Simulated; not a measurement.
## RaSn in the CsCl-type structure

Level of theory: DFT, PBEsol, scalar-relativistic, no spin polarisation; plane waves to 600 eV with PAW datasets, Γ-centred 8×8×8 mesh, 0.05 eV Gaussian smearing; PAW files: the program's generated set soft_2.

```yaml
crystal:
  lattice:
    - [4.27888, 0.00000, 0.00000]
    - [0.00000, 4.27888, 0.00000]
    - [0.00000, 0.00000, 4.27888]
  atoms:
    - { symbol: Ra, position: [0.00000, 0.00000, 0.00000] }
    - { symbol: Sn, position: [0.50000, 0.50000, 0.50000] }
```

The start was a prototype's sites filled with these elements, not a measured cell.

The cell above was scaled in volume, its shape and atoms being fixed by the lattice's symmetry. Energies are counted from the cell above.

Cell and atoms are those of this level's equilibrium.

```tsv
V (Å³/atom)	ΔE (meV/atom)	P (GPa)
37.60	5.9	1.22
38.39	1.4	0.58
39.17	0.0	-0.01
39.95	1.3	-0.54
40.74	5.2	-1.03
```

(1) What do the points give for the equilibrium volume, the bulk modulus and its pressure derivative (third-order Birch–Murnaghan)?

Answer:

(1) V0 = 39.18 Å³/atom, B0 = 28 GPa, B0′ isn't fixed: the energies give 3.0, and a fit of the pressures differs by over 0.35.

B0·V0 = 28.1 GPa × 39.18 Å³ = 6.87 eV/atom sets the scale: near the minimum ΔE ≈ ½ B0 V0 x², with x = V/V0 − 1, and a pressure of 0.28 GPa squeezes the volume by about 1 %. At the ends of the curve: x = −4.0 % predicts 5.6 meV/atom and the run gives 5.9; x = +4.0 % predicts 5.4 meV/atom and the run gives 5.2. The lopsidedness is anharmonic: atoms resist being pushed together more than being pulled apart.

No spin–orbit coupling, a notable omission for heavy elements. The run is a metal.

Cost: 5 of the runs behind this (PBEsol single point; inputs of 2 atoms) needed 1.5 to 4.3 s of wall time each (median 1.6 s), on 4 threads (processor not recorded). The program was a development build.
